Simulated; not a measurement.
ZnSe:
```
CELL_PARAMETERS angstrom
      4.04768     0.00000     0.00000
     -2.02384     3.50540     0.00000
      0.00000     0.00000     6.64634
ATOMIC_POSITIONS crystal
  Zn 0.33333 0.66667 0.00036
  Zn 0.66667 0.33333 0.50036
  Se 0.33333 0.66667 0.37464
  Se 0.66667 0.33333 0.87464
```

Relaxed with PBE. Special points in fractions of this cell's reciprocal vectors: Γ (0.000, 0.000, 0.000); M (0.500, 0.000, 0.000); K (0.333, 0.333, 0.000); A (0.000, 0.000, 0.500); L (0.500, 0.000, 0.500); H (0.333, 0.333, 0.500).

Question: List the band energies nearest the valence-band maximum at these points for PBE (plane waves, PAW).

Answer: In eV from the valence-band maximum; about four levels below and three above (degenerate sets whole), none deeper than 8.9 eV; points with the same levels are listed once.

```csv
k,below,above
Γ,-0.85 -0.85 -0.08 0.00 0.00,1.19 2.29 5.71 5.71
M,-3.08 -2.07 -1.60 -0.84,3.12 3.48 4.83
K,-3.53 -2.20 -2.20 -1.99,3.99 5.27 5.27
A,-0.45 -0.45 -0.45 -0.45,2.72 2.72 6.21 6.21 6.21 6.21
L,-1.57 -1.57 -1.51 -1.51,2.90 2.90 4.70 4.70
H,-2.85 -2.85 -1.26 -1.26,3.73 3.73 6.00 6.00
```

Space group P6_3mc (wurtzite). The first step of the workflow began from a Materials Project structure, measured or hypothetical; the Crystallography Open Database files this formula in space group No. 186, but the cells were not matched. It is not the phase usual at ambient conditions (space group No. 216). Symmetry was held in the PBE relaxation; whether a distortion lowers the energy is not shown. Scalar-relativistic: spin–orbit coupling is off unless named, which matters more the heavier the elements.

Potentials: the later of the program's two PAW sets.
